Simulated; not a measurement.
One crystal and one scan (energy against volume) at two levels, PBE (plane waves to 420 eV, PAW, scalar-relativistic) and PBEsol (plane waves to 420 eV, PAW, scalar-relativistic), each from its own relaxed cell and on its own mesh. The cell shown is that of PBE.

hypothetical Mo (simple cubic)

```xyz
1
Lattice="2.5988 0.0000 0.0000 0.0000 2.5988 0.0000 0.0000 0.0000 2.5988" Properties=species:S:1:pos:R:3 pbc="T T T"
Mo     0.0000     0.0000     0.0000
```

The volume is varied about the relaxed value V₀ at fixed cell shape. Symmetry pins the atoms to their sites.

The energy includes the smearing's −TS. Mo is run without spin polarisation. Mo was placed on the given prototype; in this space group it isn't among the measured cells at hand, so it is a hypothetical phase, unless it forms under other conditions; the measured ambient cells at hand have space group No. 229. Mo was relaxed with its symmetry unable to fall. Percentages come from the unrounded values. Both scans cover V/V₀ from 0.900 to 1.100.

| quantity | PBE | PBEsol | PBE − PBEsol |
|---|---|---|---|
| Lattice constant a (Å) | 2.599 | 2.569 | +0.030 (+1.2 %) |
| Pressure at the smallest volume (GPa) | 25.0 | 27.3 | -2.3 (-9 %) |
| Energy cost of the largest compression (meV/atom) | 125 | 132 | -7 (-5 %) |
| Energy cost of the largest expansion (meV/atom) | 88 | 93 | -5 (-5 %) |
| Bulk modulus B₀ (third-order Birch-Murnaghan fit) (GPa) | 189.7 | 207.4 | -17.7 (-8.5 %) |
| Pressure derivative B₀′ (fit) | 4.2 | 4.2 | 0.0 |
| Pressure for 5 % compression (fit) (GPa) | 10.9 | 11.9 | -1.0 (-9 %) |

PBE gives the higher value for: lattice constant a. PBE gives the lower value for: pressure at the smallest volume; energy cost of the largest compression; energy cost of the largest expansion; bulk modulus B₀; pressure for 5 % compression. They agree on: pressure derivative B₀′ (within 1.5 %). Neither level is exact: the differences show how much the result hangs on the functional.

ΔE (meV/atom), each from the relaxed starting cell of its own level:

```csv
V/V₀,PBE,PBEsol
0.900,125,132
0.925,67,71
0.950,28,30
0.975,7,7
1.000,0,0
1.025,6,7
1.050,24,25
1.075,52,54
1.100,88,93
```

(A scan under strain: stresses follow from slopes of the energy per volume, elastic moduli from its curvatures.)
